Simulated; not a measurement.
input.yaml

```yaml
crystal:
  lattice:
    - [14.0, 0.0, 0.0]
    - [0.0, 14.4, 0.0]
    - [0.0, 0.0, 14.8]
  atoms:
    - { symbol: Cm, position: [0.5, 0.5, 0.5], spin: 10.0 }
  symmetry: { detect: false, time_reversal: true }
hamiltonian:
  xc: pbe
  pseudopotentials:
    kind: paw
    paw:
      Cm: "pseudopotentials/Cm.paw"
basis:
  ecutwfc: 420
  fft_grid_basis: typed
kpoints:
  mp_grid: { grid: [1, 1, 1], shift: [0, 0, 0] }
magnetization:
  spin_polarized: true
scf:
  occupations: { method: fermi_dirac, width: 0.01 }
```

Terminal output

```
Warning: where an SCF of this run starts from atoms to list the orders of its open shells, Cm (site 0, from 0) starts with 6.90 μB on its 5f shell and 0.90 μB on its 6d shell, in the place of the 10.00 μB that the deck gives it: its open shells can hold no more by Hund's first rule. To start from spheres of the given moment, type scf.initial_density.shell_occupations: []
Engine: dft, aarch64-unknown-linux-gnu
Pseudopotentials: kind: paw
Pseudopotential: Cm, paw, valence charge 18, recommended cutoff 420 eV (normal) 
Functional definition: PBE
  parameter kappa = 0.804
  parameter beta = 0.06672455060314922
  exchange = pbe_x(kappa = kappa, mu = beta*pi^2/3)
  correlation = pbe_c(beta = beta)
Crystal: 1 atoms, lattice volume = 2983.680 Å³
Basis set: ecut = 420 eV, 58327 PW (Γ)
Bands: 18, of which v1, the nominal top of the filled ones, is band 9 counted from 1 (8 counted from 0)
Symmetry: 1 space group operations
k-points: 1
Non-local potential: Cm, projectors of the file, l = 0: 3, l = 1: 2, l = 2: 2, l = 3: 3
PAW form: soft (Blöchl's): semilocal exchange-correlation on the pseudo side does not see the compensation charge
PAW one-centre angular grid: Cm, 590 points (default); XC on 64 Gauss nodes
Initial density: superposition of atomic densities (neutral atoms: chi_scale 0, normalization atom)
Starting moments: Σ|m| = 10 μB on 1 of 1 site
Initial wavefunctions: pseudopotential atomic-orbital guess
Functional: x = pbe(κ = 0.804, μ = 0.2195149727645171), c = pbe(β = 0.06672455060314922)
iter 1 solved again at ethr=1.62e-3 eV; its pass at ethr=3.10e-3 eV (dr2=2.92e-1 eV) is discarded
SCF iter   1: F=—  HF=-16190.362165 eV  |F-HF|=—  |Δ(HF+E_count)|=         —  Δρ=1.75e-3 (↑1.75e-3 ↓1.43e-3)  dr2=2.93e-1  dr2_m=7.04e-3  M=7.460 μB ∫|m|=7.460 μB  β_m=0.30  ethr=1.62e-3  ⟨swp⟩=1.0  Hψ=221  notcnv=0
Mixer restart at iter 1: flushing history
spin=Collinear: Resta preconditioning applied to the charge; magnetization (m = ρ↑ − ρ↓) channel mixes plain (no charge-response kernel on spin).
SCF iter   2: F=—  HF=-16190.457575 eV  |F-HF|=—  |Δ(HF+E_count)|=   9.54e-2  Δρ=1.01e-3 (↑4.72e-4 ↓1.01e-3)  dr2=4.93e-2  dr2_m=5.60e-3  M=7.428 μB ∫|m|=7.429 μB  β_m=0.40  ethr=1.62e-3  ⟨swp⟩=3.5  Hψ=82  notcnv=0
SCF iter   3: F=—  HF=-16190.578805 eV  |F-HF|=—  |Δ(HF+E_count)|=   1.21e-1  Δρ=1.03e-3 (↑4.24e-4 ↓1.03e-3)  dr2=1.53e-2  dr2_m=1.26e-2  M=7.312 μB ∫|m|=7.312 μB  β_m=0.70  ethr=2.74e-4  ⟨swp⟩=3.5  Hψ=87  notcnv=0
SCF iter   4: F=—  HF=-16190.623819 eV  |F-HF|=—  |Δ(HF+E_count)|=   4.50e-2  Δρ=1.21e-3 (↑4.76e-4 ↓1.21e-3)  dr2=3.23e-2  dr2_m=1.50e-2  M=7.229 μB ∫|m|=7.230 μB  β_m=0.75  ethr=8.51e-5  ⟨swp⟩=1.5  Hψ=41  notcnv=0
SCF iter   5: F=—  HF=-16190.733015 eV  |F-HF|=—  |Δ(HF+E_count)|=         —  Δρ=1.31e-3 (↑8.85e-4 ↓1.31e-3)  dr2=3.44e-2  dr2_m=2.43e-2  M=7.110 μB ∫|m|=7.129 μB  β_m=0.85  ethr=8.51e-5  ⟨swp⟩=5.0  Hψ=112  notcnv=0
Mixer restart at iter 5: flushing history
SCF iter   6: F=—  HF=-16190.860912 eV  |F-HF|=—  |Δ(HF+E_count)|=         —  Δρ=1.45e-3 (↑6.44e-4 ↓1.45e-3)  dr2=1.99e-2  dr2_m=2.27e-2  M=6.974 μB ∫|m|=6.997 μB  β_m=0.85  ethr=8.51e-5  ⟨swp⟩=6.5  Hψ=150  notcnv=0
Mixer restart at iter 6: flushing history
SCF iter   7: F=—  HF=-16190.940634 eV  |F-HF|=—  |Δ(HF+E_count)|=   7.97e-2  Δρ=1.06e-3 (↑7.36e-4 ↓1.06e-3)  dr2=3.91e-2  dr2_m=1.37e-2  M=6.831 μB ∫|m|=6.869 μB  β_m=0.92  ethr=8.51e-5  ⟨swp⟩=4.0  Hψ=80  notcnv=0
SCF iter   8: F=—  HF=-16191.008525 eV  |F-HF|=—  |Δ(HF+E_count)|=   6.79e-2  Δρ=7.07e-4 (↑6.29e-4 ↓7.07e-4)  dr2=4.37e-3  dr2_m=1.08e-2  M=6.724 μB ∫|m|=6.766 μB  β_m=0.63  ethr=8.51e-5  ⟨swp⟩=4.5  Hψ=105  notcnv=0
SCF iter   9: F=—  HF=-16191.054336 eV  |F-HF|=—  |Δ(HF+E_count)|=   4.58e-2  Δρ=6.82e-4 (↑4.14e-4 ↓6.82e-4)  dr2=1.85e-2  dr2_m=4.76e-3  M=6.558 μB ∫|m|=6.613 μB  β_m=0.93  ethr=2.43e-5  ⟨swp⟩=6.5  Hψ=120  notcnv=0  defer=3
SCF iter  10: F=—  HF=-16191.109401 eV  |F-HF|=—  |Δ(HF+E_count)|=   5.51e-2  Δρ=6.60e-4 (↑6.60e-4 ↓2.16e-4)  dr2=8.84e-3  dr2_m=4.67e-3  M=6.362 μB ∫|m|=6.428 μB  β_m=0.97  ethr=2.43e-5  ⟨swp⟩=6.0  Hψ=133  notcnv=0  defer=2
SCF iter  11: F=—  HF=-16191.135339 eV  |F-HF|=—  |Δ(HF+E_count)|=   2.59e-2  Δρ=2.50e-4 (↑2.50e-4 ↓2.50e-4)  dr2=6.08e-3  dr2_m=5.39e-4  M=6.155 μB ∫|m|=6.223 μB  β_m=0.87  ethr=2.43e-5  ⟨swp⟩=4.0  Hψ=97  notcnv=0  defer=3
SCF iter  12: F=—  HF=-16191.142633 eV  |F-HF|=—  |Δ(HF+E_count)|=   7.29e-3  Δρ=1.52e-4 (↑1.52e-4 ↓7.38e-5)  dr2=5.16e-4  dr2_m=3.07e-4  M=6.056 μB ∫|m|=6.125 μB  β_m=0.94  ethr=2.43e-5  ⟨swp⟩=6.0  Hψ=103  notcnv=0  defer=3
SCF iter  13: F=—  HF=-16191.145519 eV  |F-HF|=—  |Δ(HF+E_count)|=   2.89e-3  Δρ=1.07e-4 (↑1.07e-4 ↓7.94e-5)  dr2=1.72e-3  dr2_m=6.64e-5  M=6.009 μB ∫|m|=6.080 μB  β_m=0.70  ethr=2.87e-6  ⟨swp⟩=6.0  Hψ=120  notcnv=0  defer=3
SCF iter  14: F=—  HF=-16191.145364 eV  |F-HF|=—  |Δ(HF+E_count)|=   1.55e-4  Δρ=4.10e-5 (↑4.10e-5 ↓3.23e-5)  dr2=4.05e-5  dr2_m=3.17e-5  M=6.012 μB ∫|m|=6.081 μB  β_m=0.83  ethr=2.87e-6  ⟨swp⟩=4.5  Hψ=82  notcnv=0  defer=3
SCF iter  15: F=—  HF=-16191.145470 eV  |F-HF|=—  |Δ(HF+E_count)|=   1.06e-4  Δρ=3.67e-5 (↑2.27e-5 ↓3.67e-5)  dr2=5.57e-5  dr2_m=1.29e-5  M=6.024 μB ∫|m|=6.091 μB  β_m=0.83  ethr=2.25e-7  ⟨swp⟩=3.5  Hψ=98  notcnv=0  defer=3
SCF iter  16: F=—  HF=-16191.145542 eV  |F-HF|=—  |Δ(HF+E_count)|=   7.23e-5  Δρ=3.87e-5 (↑1.96e-5 ↓3.87e-5)  dr2=6.13e-5  dr2_m=1.14e-5  M=6.004 μB ∫|m|=6.074 μB  β_m=0.74  ethr=2.25e-7  ⟨swp⟩=3.0  Hψ=106  notcnv=0  defer=3
SCF iter  17: F=—  HF=-16191.145663 eV  |F-HF|=—  |Δ(HF+E_count)|=   1.21e-4  Δρ=1.04e-5 (↑6.14e-6 ↓1.04e-5)  dr2=5.08e-6  dr2_m=8.30e-7  M=6.009 μB ∫|m|=6.078 μB  β_m=0.67  ethr=2.25e-7  ⟨swp⟩=2.0  Hψ=65  notcnv=0  defer=3
SCF iter  18: F=—  HF=-16191.145675 eV  |F-HF|=—  |Δ(HF+E_count)|=   1.18e-5  Δρ=1.91e-6 (↑1.91e-6 ↓1.38e-6)  dr2=1.32e-7  dr2_m=5.29e-8  M=6.012 μB ∫|m|=6.080 μB  β_m=0.64  ethr=2.82e-8  ⟨swp⟩=2.0  Hψ=56  notcnv=0  defer=3
SCF iter  19: F=—  HF=-16191.145675 eV  |F-HF|=—  |Δ(HF+E_count)|=   4.22e-7  Δρ=1.00e-6 (↑7.78e-7 ↓1.00e-6)  dr2=4.15e-8  dr2_m=1.20e-8  M=6.011 μB ∫|m|=6.080 μB  β_m=0.82  ethr=7.31e-10  ⟨swp⟩=2.0  Hψ=55  notcnv=0  defer=3
SCF iter  20: F=-16191.145675 eV  HF=-16191.145675 eV  |F-HF|=2.13e-8  |Δ(HF+E_count)|=   1.42e-7  Δρ=1.54e-6 (↑3.83e-7 ↓1.54e-6)  dr2=4.91e-8  dr2_m=1.88e-8  M=6.012 μB ∫|m|=6.080 μB  ethr=2.31e-10  ⟨swp⟩=1.0  Hψ=100  notcnv=0
SCF 1 converged in 20 iterations: F = -16191.145675 eV  dr2 = 4.91e-8
iteration 20: the least curvature of the free energy that was read at this close is 0.001 (0.040 in the run's own bands): near zero (its residual is 0.006), and the free energy falls along no way that was tried (none was if the reading's last walks met no value under 0.05)
the search or the solves at the SCF's close seem to have found levels that the self-consistency loop had missed (the run counts 1). By its estimate they hold under 1e-12 electrons; where the run keeps them, the occupations were computed again with them
SCF converged after 20 iterations
Magnetization: 6.0117 μB (12.0058 up, 5.9942 down)
Absolute magnetization: 6.0803 μB (∫|ρ↑−ρ↓|, with the PAW one-centre terms)
Spin contamination: 0.0099 ħ² per cell (⟨S²⟩ above its minimum at these occupations)
Per-site moments (μB) at R_I (Å): [(6.011918062612582, 5.775)]
Free energy (F): -16191.145675 eV
Harris-Foulkes:  -16191.145675 eV  (|F-HF|=2.13e-8)
Internal energy: -16191.144918 eV  (E = F + TS)
E sigma→0 (E₀):  -16191.145297 eV
Entropy (-TS):   -0.000757 eV (-0.757 meV/atom)
Fermi energy:    -1.236693 eV
--- Per-component energies (eV) ---
  E_band       = -277.519434
  E_kinetic    = 345.782950
  E_local      = -4859.863478  (includes V_loc(G=0)·N_el)
  E_nonlocal   = 824.802008
  E_hartree    = 2053.027857
  E_xc         = -163.215037
  E_vxc        = -175.465863  (∫ρ·V_xc dr)
  E_paw        = -13932.290701  (= ΣΔE_a)
  E_vpaw       = -518.843710  (= ΣTr[D̂ρ^β])
  E_aug_tail   = 0.000001  (compensation charges beyond the density's cutoff)
  E_ewald      = -459.388518
  E_smearing   = -0.000757  (= −TS)
  E_closure    = 0.000000  (closes the sum)
  Σ components = -16191.145675   (vs F -16191.145675, Δ=0.00e0)
--- Band table (eV) ---
  k-point 0 ↑: bands = ["-53.3891", "-23.9812", "-23.9812", "-23.9811", "-4.2391", "-4.2391", "-4.2391", "-4.1564", "-4.1563", "-4.1563", "-3.8322", "-3.4426", "-1.1786", "-1.1781", "-1.0439", "-1.0436", "-1.0436", "-0.7334"]
  k-point 0 ↓: bands = ["-50.1241", "-21.6123", "-21.6123", "-21.6122", "-3.4773", "-1.2881", "-0.9118", "-0.9118", "-0.9117", "-0.6529", "-0.6483", "-0.6429", "-0.6067", "-0.6066", "-0.6065", "-0.5430", "-0.5426", "-0.5421"]
```

The f occupation was not exhaustively searched.

Time and hardware: the run behind this took 27 s on 2 threads (processor not recorded). The program was a development build.
